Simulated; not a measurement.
A starting guess for Tc:

```
CELL_PARAMETERS angstrom
      2.74000     0.00000     0.00000
     -1.37000     2.37291     0.00000
      0.00000     0.00000     4.39496
ATOMIC_POSITIONS crystal
  Tc 0.33333 0.66667 0.75000
  Tc 0.66667 0.33333 0.25000
```

Question: What pressure does plane-wave PAW r²SCAN+D4 find here?

Answer: -3.8 GPa.

Question: Cell and atoms are relaxed under the start's symmetry. What changes?

Answer: The volume shrinks by 1.2 % and the energy changes by -2 meV/atom; space group P6_3/mmc. Structure at the end of this first relaxation, on a 14×14×8 k-mesh:
```
CELL_PARAMETERS angstrom
      2.72989     0.00000     0.00000
     -1.36495     2.36416     0.00000
      0.00000     0.00000     4.37439
ATOMIC_POSITIONS crystal
  Tc 0.33333 0.66667 0.75000
  Tc 0.66667 0.33333 0.25000
```

The r²SCAN+D4 relaxation kept the symmetry of its start. The run is not spin-polarised. The pairwise dispersion correction was not fitted to metals.

Potentials: the earlier of the program's two PAW sets. The files were generated under PBE; for other functionals the program regenerates the frozen cores, and for LDA and PBEsol the local potential too.
